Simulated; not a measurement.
Input file for the program:

Input:
```yaml
crystal:
  lattice:
    - [0.0, 3.2704373167, 3.2704373167]
    - [3.2704373167, 0.0, 3.2704373167]
    - [3.2704373167, 3.2704373167, 0.0]
  atoms:
    - { symbol: Sn, position: [0.5, 0.5, 0.5] }
    - { symbol: Sn, position: [0.75, 0.75, 0.75] }
kpoints:
  mp_grid: { grid: [11, 11, 11] }
  band_path:
    path:
      - [[0.0, 0.0, 0.0], [0.5, 0.0, 0.5], [0.625, 0.25, 0.625]]  # Γ-X-U
      - [[0.375, 0.375, 0.75], [0.0, 0.0, 0.0], [0.5, 0.5, 0.5], [0.5, 0.25, 0.75], [0.5, 0.0, 0.5]]  # K-Γ-L-W-X
    npoints: 18
basis: { xc_grid: 2 }
hamiltonian:
  xc: pbesol
  pseudopotentials: { kind: paw }
scf:
  n_extra_bands: 8
  convergence: { dr2_threshold: 0.0000000001 }
  occupations: { method: gaussian, width: 0.1 }
checkpoint: { write: metal.run }
output:
  forces: true
  stress: true
  eigenvalues: true
  cutoff_correction: 700 eV
  dos:
    e_range: [-15.0, 12.0]
    de: 0.05
    nscf_kmesh: { grid: [16, 16, 16] }
    projected: { site_lists: { cell: [Sn] } }
```

Output (shortened):

```
Pseudopotential: Sn, paw, valence charge 14
Functional definition: PBEsol
Crystal: 2 atoms, lattice volume = 69.960 Å³
Basis set: ecut = 420 eV, 1363 PW (Γ), exchange–correlation on 64×64×64 points (8 copies of the dense FFT grid, shifted against one another)
Bands: 22, of which v1, the nominal top of the filled ones, is band 14 counted from 1 (13 counted from 0)
Symmetry: 48 space group operations
Space group: Fd-3m (ITA 227), of the structure as read, at distance tolerance 4.1e-5 Å
k-points: 56 of 1331
SCF iter   1: F=—  HF=-11899.509580 eV  |F-HF|=—  |Δ(HF+E_count)|=         —  Δρ=2.38e-3  dr2=4.54e-3  ethr=1.77e-3  ⟨swp⟩=7.1  Hψ=6714  notcnv=0  defer=14
preconditioner: auto → Kerker (q_TF=auto, 2.342 Å⁻¹)
SCF iter   2: F=—  HF=-11899.506942 eV  |F-HF|=—  |Δ(HF+E_count)|=   2.64e-3  Δρ=1.58e-3  dr2=2.45e-3  ethr=1.62e-5  ⟨swp⟩=1.3  Hψ=1715  notcnv=0  defer=21
SCF iter   3: F=—  HF=-11899.506813 eV  |F-HF|=—  |Δ(HF+E_count)|=   1.29e-4  Δρ=8.31e-4  dr2=4.03e-4  ethr=8.76e-6  ⟨swp⟩=2.0  Hψ=1842  notcnv=0  defer=21
SCF iter   4: F=—  HF=-11899.506793 eV  |F-HF|=—  |Δ(HF+E_count)|=   2.07e-5  Δρ=4.82e-4  dr2=2.66e-4  ethr=1.44e-6  ⟨swp⟩=2.0  Hψ=1842  notcnv=0  defer=21
SCF iter   5: F=—  HF=-11899.506792 eV  |F-HF|=—  |Δ(HF+E_count)|=   9.66e-7  Δρ=2.27e-4  dr2=6.27e-5  ethr=9.50e-7  ⟨swp⟩=3.0  Hψ=1922  notcnv=0  defer=21
SCF iter   6: F=—  HF=-11899.506799 eV  |F-HF|=—  |Δ(HF+E_count)|=   7.75e-6  Δρ=5.99e-5  dr2=4.33e-6  ethr=2.24e-7  ⟨swp⟩=2.5  Hψ=1550  notcnv=0  defer=21
SCF iter   7: F=—  HF=-11899.506800 eV  |F-HF|=—  |Δ(HF+E_count)|=   3.17e-7  Δρ=6.74e-6  dr2=6.18e-8  ethr=1.55e-8  ⟨swp⟩=3.0  Hψ=1844  notcnv=0  defer=21
SCF iter   8: F=—  HF=-11899.506799 eV  |F-HF|=—  |Δ(HF+E_count)|=   5.20e-7  Δρ=1.28e-6  dr2=1.01e-9  ethr=2.21e-10  ⟨swp⟩=3.0  Hψ=1881  notcnv=0  defer=21
SCF iter   9: F=-11899.506799 eV  HF=-11899.506799 eV  |F-HF|=3.09e-11  |Δ(HF+E_count)|=  6.28e-10  Δρ=2.72e-7  dr2=3.83e-11  ethr=1.00e-12  ⟨swp⟩=8.0  Hψ=6776  notcnv=0
SCF 1 converged in 9 iterations: F = -11899.506799 eV  dr2 = 3.83e-11
NSCF: frozen V_eff on 110 k-points
NSCF: frozen V_eff on 145 k-points
SCF converged after 9 iterations
Free energy (F): -11899.506799 eV
Harris-Foulkes:  -11899.506799 eV  (|F-HF|=3.09e-11)
Internal energy: -11899.505310 eV  (E = F + TS)
E sigma→0 (E₀):  -11899.506055 eV
Entropy (-TS):   -0.001489 eV (-0.744 meV/atom)
Estimated correction to a cutoff of 700 eV: -0.001902 eV
Fermi energy:    7.348728 eV
--- Per-component energies (eV) ---
  E_band       = -258.251425
  E_kinetic    = 374.976312
  E_local      = -2333.752578  (includes V_loc(G=0)·N_el)
  E_nonlocal   = -60.446764
  E_hartree    = 1333.752750
  E_xc         = -757.334751
  E_vxc        = -192.605733  (∫ρ·V_xc dr)
  E_paw        = -8132.913455  (= ΣΔE_a)
  E_vpaw       = -713.927802  (= ΣTr[D̂ρ^β])
  E_aug_tail   = -0.000001  (compensation charges beyond the density's cutoff)
  E_ewald      = -2324.356503
  E_core_change = 0.569680  (= ΣΔE_core)
  E_smearing   = -0.001489  (= −TS)
  E_closure    =  0.000000  (closes the sum)
  Σ components = -11899.506799   (vs F -11899.506799, Δ=0.00e0)
  [band-id]    e_kinetic+e_local+e_nonlocal+2·e_hartree+e_vxc+e_vpaw+e_augmentation_tail = -258.251067   (vs E_band -258.251425, Δ=3.58e-4)
--- Forces (eV/Å), atoms counted from 1 ---
  atom   1  Sn     0.00000000     0.00000000     0.00000000
  atom   2  Sn     0.00000000     0.00000000     0.00000000
  max |Σ_I F_I| component: 1.37e-17 eV/Å
--- Stress (GPa, compression-positive) ---
       -0.005909       0.000000       0.000000
        0.000000      -0.005909       0.000000
        0.000000       0.000000      -0.005909
  P = ⅓ Tr σ = -0.0059 GPa (-0.059 kbar)
--- Band table (eV; the first three rows and the last of 56) ---
  k-point 0: bands = ["-14.2006", "-14.2006", "-14.2006", "-14.1429", "-14.1429", "-13.8509", "-13.8509", "-13.8509", "-13.8439", "-13.8439", "-3.0947", "6.5244", "7.4655", "7.4655", "7.4655", "9.5258", "9.5258", "9.5258", "12.2208", "15.2819", "15.2819", "15.6148"]
  k-point 1: bands = ["-14.2067", "-14.2067", "-14.1987", "-14.1347", "-14.1347", "-13.8658", "-13.8658", "-13.8533", "-13.8304", "-13.8304", "-3.0164", "5.6269", "7.3059", "7.3059", "7.8407", "9.7314", "9.7314", "9.8473", "12.6561", "14.6214", "14.6214", "15.2956"]
  k-point 2: bands = ["-14.2175", "-14.2175", "-14.1934", "-14.1180", "-14.1180", "-13.8828", "-13.8828", "-13.8599", "-13.8170", "-13.8170", "-2.7856", "4.3066", "6.9794", "6.9794", "7.8100", "10.1450", "10.1450", "10.8182", "13.4544", "14.1896", "14.1896", "15.1068"]
  k-point 55: bands = ["-14.2683", "-14.2610", "-14.0873", "-14.0458", "-14.0126", "-13.9868", "-13.9767", "-13.9411", "-13.7678", "-13.7606", "-0.3166", "0.2777", "4.2196", "4.7099", "9.9874", "11.0199", "11.5788", "11.6442", "15.4606", "16.3838", "17.3431", "18.0463"]
```

Cost: around 17 core-seconds (rough) on shared cores.

This is a known low-temperature phase of the composition, computed here at zero pressure and temperature. The PBEsol relaxation kept the symmetry of its start; whether a distortion lowers the energy is not shown. Scalar-relativistic: spin–orbit coupling is off unless named, which matters more the heavier the elements.

Potentials: the later of the program's two PAW sets.

The program is a plane-wave DFT code.
